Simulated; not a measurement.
GePd₂:
```cif
data_Ge3Pd6
_chemical_formula_sum 'Ge3 Pd6'
_space_group_name_H-M_alt 'P 1'
_space_group_IT_number 1
_cell_length_a 6.70414
_cell_length_b 6.70414
_cell_length_c 3.40045
_cell_angle_alpha 90.000
_cell_angle_beta 90.000
_cell_angle_gamma 120.000
loop_
_space_group_symop_operation_xyz
  'x, y, z'
loop_
_atom_site_label
_atom_site_type_symbol
_atom_site_fract_x
_atom_site_fract_y
_atom_site_fract_z
_atom_site_occupancy
Ge1 Ge 0.66667 0.33333 0.00000 1
Ge2 Ge 0.33333 0.66667 0.00000 1
Ge3 Ge 0.00000 0.00000 0.50000 1
Pd1 Pd 0.60942 0.00000 0.50000 1
Pd2 Pd 0.39058 0.39058 0.50000 1
Pd3 Pd 0.00000 0.60942 0.50000 1
Pd4 Pd 0.00000 0.27032 0.00000 1
Pd5 Pd 0.27032 0.00000 0.00000 1
Pd6 Pd 0.72968 0.72968 0.00000 1
```

Relaxed with PBEsol.

Q: Decompose the optical modes at the zone centre into irreducible representations, and say which are infrared and Raman allowed.

A: Point group -6m2: Γ_opt = 2A1' + A1'' + 2A2' + 3A2'' + 6E' + 2E''. Infrared: A2'', E'. Raman: A1', E', E''.

Q: Assign frequencies (DFPT, PBEsol in a plane-wave PAW code).

A: A2' 62, A2'' 85, A1'' 92, E' 93, A1' 109, E' 116, E'' 125, E'' 143, A2'' 158, E' 169, A2' 176, A1' 196, E' 217, E' 224, E' 240, A2'' 240 cm⁻¹.

Space group P-62m. The workflow started from a Materials Project entry (that database holds measured and hypothetical structures alike); the Crystallography Open Database copy checked does not list it. Whether it is the stable phase at ambient conditions was not checked. The cell was relaxed with PBEsol under the symmetry of its start; its stability against distortions is not shown here. No spin polarisation was allowed. As this level gives no gap, phonon frequencies hold no LO–TO term and depend on the k-mesh and smearing (Fermi–Dirac, 0.1 eV here).

Potentials: the later of the program's two PAW sets.
